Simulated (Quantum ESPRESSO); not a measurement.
# CdHClO (changed cell): field gradients at the nuclei

```
CELL_PARAMETERS angstrom
      3.73494     0.00000     0.00000
     -1.86747     3.23455     0.00000
      0.00000     0.00000    10.41954
ATOMIC_POSITIONS crystal
  Cd 0.66667 0.33333 0.49219
  Cd 0.33333 0.66667 0.99219
  H  0.00000 0.00000 0.32226
  H  0.00000 0.00000 0.82226
  Cl 0.66667 0.33333 0.15574
  Cl 0.33333 0.66667 0.65574
  O  0.00000 0.00000 0.41324
  O  0.00000 0.00000 0.91324
```
The cell was made here from a computed Materials Project entry: H3 and its equivalents moved by 0.04 Å along (0.00, 0.00, 1.00), space group kept. The parent is CdHClO in P6₃mc; whether this form has been observed was not checked. Stability against distortions was not tested.

Computed: field gradients by a PBE PAW density (pw.x of a modified build of Quantum ESPRESSO, JTH datasets) with the all-electron reconstruction of Petrilli and co-workers, 30 Ha, k-mesh 7×7×3 through Γ.

```
site             site symmetry  Vzz (10²¹ V/m²)   η_Q  ∣C_Q∣ (MHz)
---------------  -------------  ---------------  ----  -----------
Cd (atoms 1, 2)             3m             6.03  0.00            –
H (atoms 3, 4)              3m             4.92  0.00    0.34 (²H)
Cl (atoms 5, 6)             3m             2.16  0.00  4.26 (³⁵Cl)
O (atoms 7, 8)              3m             8.39  0.00   5.20 (¹⁷O)
```

Quadrupole moments taken as inputs (sizes, barn, from the tables of PySCF and pymatgen): ²H 0.00286, ³⁵Cl 0.0817, ¹⁷O 0.0256.

Principal values are ordered |Vxx| ≤ |Vyy| ≤ |Vzz|, η = (Vxx − Vyy)/Vzz, and C_Q = eQVzz/h is given by its size. Cores are frozen. Against all-electron runs on small test molecules, this scheme's |Vzz| missed by −3 to +1 % on H, −3 to −9 % on Cl, −2 to +6 % on O. Cd had no test against all-electron runs.
